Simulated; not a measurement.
Unnamed-code input:

Unnamed-code input:
```yaml
crystal:
  lattice:
    - [0.0, 2.7101545499, 2.7101545499]
    - [2.7101545499, 0.0, 2.7101545499]
    - [2.7101545499, 2.7101545499, 0.0]
  atoms:
    - { symbol: Ca, position: [0.0, 0.0, 0.0] }
    - { symbol: F, position: [0.75, 0.75, 0.75] }
    - { symbol: F, position: [0.25, 0.25, 0.25] }
kpoints:
  mp_grid: { grid: [9, 9, 9] }
basis: { xc_grid: 2 }
hamiltonian:
  xc: pbesol
  pseudopotentials: { paw: { folder: ./paw }, kind: paw }
scf:
  occupations: { method: gaussian, width: 0.01 }
relax:
  f_tol: 0.002
  max_steps: 60
  cell: { stress_tol: 0.015 }
output: { eigenvalues: true }
```

Output (shortened):

```
Relaxation: its limit of steps is 60 (relax.max_steps)
Pseudopotentials: kind: paw
Pseudopotential: Ca, paw, valence charge 10
Pseudopotential: F, paw, valence charge 7
Functional definition: PBEsol
Crystal: 3 atoms, lattice volume = 39.812 Å³
Basis set: ecut = 420 eV, 749 PW (Γ), exchange–correlation on 54×54×54 points (8 copies of the dense FFT grid, shifted against one another)
Bands: 16, of which v1, the nominal top of the filled ones, is band 12 counted from 1 (11 counted from 0)
Symmetry: 48 space group operations
Space group: Fm-3m (ITA 225), of the structure as read, at distance tolerance 3.4e-5 Å
k-points: 35 of 729
PAW frozen core: Ca, regenerated for the run's functional, and the local potential with it
PAW frozen core: F, regenerated for the run's functional, and the local potential with it
Initial density: superposition of atomic densities (chi_scale 0.1, normalization cell, long waves kept (reshape's long-wave potential 0.00 eV rms))
Initial wavefunctions: pseudopotential atomic-orbital guess
Eigensolver: davidson
Functional: x = pbesol(κ = 0.804, μ = 0.12345679012345678), c = pbesol(β = 0.046)
SCF iter   1: F=—  HF=-3404.146061 eV  |F-HF|=—  |Δ(HF+E_count)|=         —  Δρ=1.73e-1  dr2=1.12e1  ethr=3.10e-3  ⟨swp⟩=6.4  Hψ=3534  notcnv=0
all-band conjugate gradients solve this SCF's bands
preconditioner: auto → none
SCF iter   2: F=—  HF=-3400.947081 eV  |F-HF|=—  |Δ(HF+E_count)|=    3.20e0  Δρ=4.20e-2  dr2=3.90e-1  ethr=3.10e-3  ⟨swp⟩=3.9  Hψ=1598  notcnv=0
SCF iter   3: F=—  HF=-3400.878242 eV  |F-HF|=—  |Δ(HF+E_count)|=   6.88e-2  Δρ=1.10e-2  dr2=3.09e-2  ethr=1.62e-3  ⟨swp⟩=2.1  Hψ=913  notcnv=0
SCF iter   4: F=—  HF=-3400.896048 eV  |F-HF|=—  |Δ(HF+E_count)|=   1.78e-2  Δρ=1.82e-3  dr2=1.21e-3  ethr=1.29e-4  ⟨swp⟩=2.9  Hψ=1058  notcnv=0
SCF iter   5: F=—  HF=-3400.897232 eV  |F-HF|=—  |Δ(HF+E_count)|=   1.18e-3  Δρ=2.65e-4  dr2=1.52e-5  ethr=5.05e-6  ⟨swp⟩=2.6  Hψ=1169  notcnv=0
SCF iter   6: F=—  HF=-3400.897141 eV  |F-HF|=—  |Δ(HF+E_count)|=   9.10e-5  Δρ=3.96e-5  dr2=7.49e-7  ethr=6.32e-8  ⟨swp⟩=2.0  Hψ=1054  notcnv=0
SCF iter   7: F=-3400.897141 eV  HF=-3400.897141 eV  |F-HF|=1.79e-8  |Δ(HF+E_count)|=   1.28e-7  Δρ=7.22e-6  dr2=2.44e-8  ethr=4.17e-10  ⟨swp⟩=6.0  Hψ=2831  notcnv=0
SCF 1 converged in 7 iterations: F = -3400.897141 eV  dr2 = 2.44e-8
relax step   1: F+E_penalty+E_count = -3400.89714101 eV  Δ(F+E_penalty+E_count) = +0.000e0 eV  max|allowed force component| = 1.002e-17 eV/Å  Δτ_max = 0.0000 Å  P = -0.004 GPa  Ω = 39.812 Å³  (7 SCF iters, dr2 threshold 1.00e-7 eV, accepted)
Crystal: 3 atoms, lattice volume = 39.812 Å³
Initial density: handed on by an earlier stage of this run
Initial wavefunctions: pseudopotential atomic-orbital guess (no wavefunctions were taken with the density)
iter 1 solved again at ethr=1.02e-6 eV; its pass at ethr=3.10e-3 eV (dr2=2.44e-4 eV) is discarded
SCF iter   1: F=—  HF=-3400.897256 eV  |F-HF|=—  |Δ(HF+E_count)|=         —  Δρ=7.91e-6  dr2=2.21e-8  ethr=1.02e-6  ⟨swp⟩=2.3  Hψ=4826  notcnv=0
preconditioner: auto → none
SCF iter   2: F=—  HF=-3400.897141 eV  |F-HF|=—  |Δ(HF+E_count)|=   1.15e-4  Δρ=4.75e-6  dr2=3.68e-9  ethr=9.19e-11  ⟨swp⟩=3.3  Hψ=1188  notcnv=0
SCF iter   3: F=—  HF=-3400.897141 eV  |F-HF|=—  |Δ(HF+E_count)|=  7.36e-10  Δρ=1.82e-6  dr2=5.67e-10  ethr=1.53e-11  ⟨swp⟩=2.0  Hψ=849  notcnv=0
SCF iter   4: F=—  HF=-3400.897141 eV  |F-HF|=—  |Δ(HF+E_count)|=   1.11e-9  Δρ=7.56e-7  dr2=1.14e-10  ethr=2.36e-12  ⟨swp⟩=2.0  Hψ=972  notcnv=0
SCF iter   5: F=—  HF=-3400.897141 eV  |F-HF|=—  |Δ(HF+E_count)|=  2.59e-11  Δρ=1.37e-7  dr2=4.44e-12  ethr=1.00e-12  ⟨swp⟩=2.7  Hψ=905  notcnv=0
SCF iter   6: F=-3400.897141 eV  HF=-3400.897141 eV  |F-HF|=1.82e-12  |Δ(HF+E_count)|=  1.41e-11  Δρ=3.21e-8  dr2=1.94e-13  ethr=1.00e-12  ⟨swp⟩=5.0  Hψ=2053  notcnv=0
SCF 2 converged in 6 iterations: F = -3400.897141 eV  dr2 = 1.94e-13
relax step   2: F+E_penalty+E_count = -3400.89714102 eV  Δ(F+E_penalty+E_count) = -1.309e-8 eV  max|allowed force component| = 5.975e-18 eV/Å  Δτ_max = 0.0000 Å  P = -0.004 GPa  Ω = 39.812 Å³  stress off target by 3.57e-3 GPa  SCF on the basis re-selected at this cell (its energy is not comparable with the rows above)  (6 SCF iters)
basis re-selected at this cell: Δ(F+E_penalty+E_count) = -1.309e-8 eV, ΔP = +0.000 GPa vs the last step
the relaxation is at rest under the 48 symmetry operations that the run kept from its start: a minimum is not shown …
SCF converged after 6 iterations
Free energy (F): -3400.897141 eV
Harris-Foulkes:  -3400.897141 eV  (|F-HF|=1.82e-12)
Internal energy: -3400.897141 eV  (E = F + TS)
E sigma→0 (E₀):  -3400.897141 eV
Fermi energy:    7.054298 eV
--- Per-component energies (eV) ---
  E_band       = -182.006920
  E_kinetic    = 650.890308
  E_local      = -1779.055701  (includes V_loc(G=0)·N_el)
  E_nonlocal   = 265.962958
  E_hartree    = 627.023958
  E_xc         = -280.100707
  E_vxc        = -356.167769  (∫ρ·V_xc dr)
  E_paw        = -1239.869268  (= ΣΔE_a)
  E_vpaw       = -217.686017  (= ΣTr[D̂ρ^β])
  E_aug_tail   = 0.001394  (compensation charges beyond the density's cutoff)
  E_ewald      = -1645.953763
  E_core_change = 0.203680  (= ΣΔE_core)
  E_smearing   =  0.000000  (= −TS)
  E_closure    =  0.000000  (closes the sum)
  Σ components = -3400.897141   (vs F -3400.897141, Δ=0.00e0)
  [band-id]    e_kinetic+e_local+e_nonlocal+2·e_hartree+e_vxc+e_vpaw+e_augmentation_tail = -182.006911   (vs E_band -182.006920, Δ=9.02e-6)
--- Forces (eV/Å), atoms counted from 1 ---
  atom   1  Ca     0.00000000     0.00000000     0.00000000
  atom   2  F      0.00000000     0.00000000     0.00000000
  atom   3  F      0.00000000     0.00000000     0.00000000
  max |Σ_I F_I| component: 9.25e-18 eV/Å
--- Stress (GPa, compression-positive) ---
       -0.003572       0.000000       0.000000
        0.000000      -0.003572       0.000000
        0.000000       0.000000      -0.003572
  P = ⅓ Tr σ = -0.0036 GPa (-0.036 kbar)
  The stress holds the Pulay correction. Without it, at fixed plane waves, as pw.x and ABINIT print it: P = -0.3595 GPa
  The stress includes an estimate of the error left by incomplete SCF convergence (largest component  0.0000 GPa; it does not cover the PAW one-centre terms).
--- Band table (eV; the first three rows and the last of 35) ---
  k-point 0: bands = ["-32.2696", "-16.4314", "-15.6087", "-13.2934", "-13.2934", "-13.2934", "1.2275", "1.2275", "1.2275", "3.1792", "3.1792", "3.1792", "10.6865", "12.6560", "12.6560", "14.8497"]
  k-point 1: bands = ["-32.2650", "-16.4666", "-15.6423", "-13.2991", "-13.2991", "-13.2353", "1.2859", "1.2859", "1.3361", "3.0259", "3.1193", "3.1193", "11.0138", "12.6849", "12.6849", "14.7210"]
  k-point 2: bands = ["-32.2533", "-16.5343", "-15.7520", "-13.3133", "-13.3133", "-13.0821", "1.4448", "1.4448", "1.6088", "2.6827", "2.9623", "2.9623", "11.7953", "12.7567", "12.7567", "14.4801"]
  k-point 34: bands = ["-32.2179", "-16.4956", "-16.3329", "-13.4096", "-13.0146", "-12.8737", "1.0928", "1.2793", "2.2336", "2.4689", "3.1371", "3.2967", "11.8821", "13.2648", "13.4284", "13.5868"]
  band table: 16 of 16 bands, residual norms ≤ 1.0e-3 eV
--- Relaxed structure (1 steps of the walk, 1 accepted, 1 SCFs on fresh bases) ---
  F+E_penalty+E_count = -3400.89714102 eV   max|allowed force component| = 5.975e-18 eV/Å   (the final SCF, on the basis selected at the relaxed cell)
to start a new deck from the relaxed geometry:
  cell:  # Å, volume = 39.8118 Å³
    - [0.0, 2.7101545499, 2.7101545499]
    - [2.7101545499, 0.0, 2.7101545499]
    - [2.7101545499, 2.7101545499, 0.0]
  atoms:
    - { symbol: Ca, position: [0.0, 0.0, 0.0] }
    - { symbol: F, position: [0.7499999999999999, 0.7499999999999999, 0.7499999999999999] }
    - { symbol: F, position: [0.25, 0.25, 0.25] }
```

Cost: around 5 core-seconds (rough) on shared cores.

The PBEsol relaxation kept the symmetry of its start.

Potentials: the earlier of the program's two PAW sets. The files were generated under PBE; for other functionals the program regenerates the frozen cores, and for LDA and PBEsol the local potential too.

The unnamed code is a plane-wave DFT program.
